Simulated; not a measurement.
Rb$_{2}$S:
```
CELL_PARAMETERS angstrom
      0.00000     3.88511     3.88511
      3.88511     0.00000     3.88511
      3.88511     3.88511     0.00000
ATOMIC_POSITIONS crystal
  Rb 0.75000 0.75000 0.75000
  Rb 0.25000 0.25000 0.25000
  S  0.00000 0.00000 0.00000
```

Relaxed with r²SCAN. Special points in fractions of this cell's reciprocal vectors: Γ (0.000, 0.000, 0.000); X (0.500, 0.000, 0.500); U (0.625, 0.250, 0.625); K (0.375, 0.375, 0.750); L (0.500, 0.500, 0.500); W (0.500, 0.250, 0.750).

Problem. List the band energies nearest the valence-band maximum at these points for r²SCAN (plane waves, PAW).

Solution. In eV from the valence-band maximum; about four levels below and three above (degenerate sets whole), none deeper than 8.9 eV; points with the same levels are listed once.

```
k              below                above
-  -----------------  -------------------
Γ  -0.37 -0.37 -0.37       2.36 5.16 5.16
X    -0.73 0.00 0.00       3.39 5.34 6.28
U  -0.53 -0.15 -0.05       3.53 5.46 6.14
L  -0.48 -0.16 -0.16  4.28 5.32 5.76 5.76
W  -0.36 -0.36 -0.01       3.53 5.66 5.66
```

Space group Fm-3m (anti-fluorite). The workflow started from a Materials Project entry (that database holds measured and hypothetical structures alike); the Crystallography Open Database files this formula in space group No. 225, but the cells were not matched. Whether it is the stable phase at ambient conditions was not checked. The cell was relaxed with r²SCAN under the symmetry of its start; its stability against distortions is not shown here. Scalar-relativistic: spin–orbit coupling is off unless named, which matters more the heavier the elements.

Potentials: the later of the program's two PAW sets.
